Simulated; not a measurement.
Problem. NbSi2 in space group P6_422 (No. 181; Nb on 3c, Si on 6i) is relaxed with r²SCAN in a plane-wave PAW code. What lattice parameters of the conventional cell result?

Solution. a = 4.796 Å, c = 6.578 Å.

Problem. Give the free coordinates with the occupied sites.

Solution. In one choice of origin and axes:

```json
[
 {"atom": "Nb", "site": "3c", "symmetry": "222", "x": "0.5000", "y": "0.0000", "z": "0.0000"},
 {"atom": "Si", "site": "6i", "symmetry": "..2", "x": "0.1583", "y": "0.3166", "z": "0.0000"}
]
```

Problem. Is it a metal or does it have a gap at this level?

Solution. No gap at this level.

The workflow started from a Materials Project entry (that database holds measured and hypothetical structures alike); the Crystallography Open Database files this formula in space group No. 181, but the cells were not matched. Its standing as an ambient phase is unchecked. The cell was relaxed with r²SCAN under the symmetry of its start; whether a distortion lowers the energy is not shown. No spin polarisation was allowed. Spin–orbit coupling is left out wherever it is not named.

Potentials: the later of the program's two PAW sets.
